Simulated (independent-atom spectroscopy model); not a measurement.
Peak areas are calculated for a homogeneous solid (computed cross sections, dipole angular factors, TPP-2M paths, tabulated binding energies of the elements, no chemical shifts). The TPP-2M gap parameter is set to 0, which shortens the paths if the solid is an insulator. At this photon energy non-dipole terms are ignored and TPP-2M is extrapolated. Listed are full shells bound by more than 14 eV, with kinetic energy above 150 eV and area above 1 % of the strongest (a doublet is listed only if both partners pass the cuts on binding and kinetic energy, and then whole if its stronger partner passes 1 %); Auger lines and the 2s levels of N, O and F are left out, and shallow levels are bands in real solids. Conditions: photon energy 2984.3 eV, 45° between source and analyser; density 4.873 g/cm³.

**Question.** Which composition gives this spectrum?

```
binding energy (eV)  relative intensity
               18.0                 1.5
               22.0                 4.6
               32.0                 1.6
              127.7                22.1
              133.0                15.6
              200.0                 7.4
              202.0                 3.8
              257.0                20.7
              270.0                13.6
              284.0                10.7
              360.0                 8.5
             1127.5               100.0
             1158.6                70.1
             1481.0                59.6
             1614.0                27.7
             1800.0                16.6
             2822.0                31.4
```

In this model the signal per atom, relative to the largest, is 0.157 for the peak at 2822.0, 1.00 for the peak at 1127.5.

A. EuCl₂
B. Eu₃Cl₂
C. Eu₃Cl
D. EuCl₃

**Answer.** A. Assignments: 18.0 Cl 3s, 22.0 Eu 5p, 32.0 Eu 5s, 127.7 Eu 4d5/2, 133.0 Eu 4d3/2, 200.0 Cl 2p3/2, 202.0 Cl 2p1/2, 257.0 Eu 4p3/2, 270.0 Cl 2s, 284.0 Eu 4p1/2, 360.0 Eu 4s, 1127.5 Eu 3d5/2, 1158.6 Eu 3d3/2, 1481.0 Eu 3p3/2, 1614.0 Eu 3p1/2, 1800.0 Eu 3s, 2822.0 Cl 1s. Intensity over signal per atom gives Cl 31.4/0.157 ≈ 200, Eu 100.0/1.00 ≈ 100, in the ratio 2 : 1.
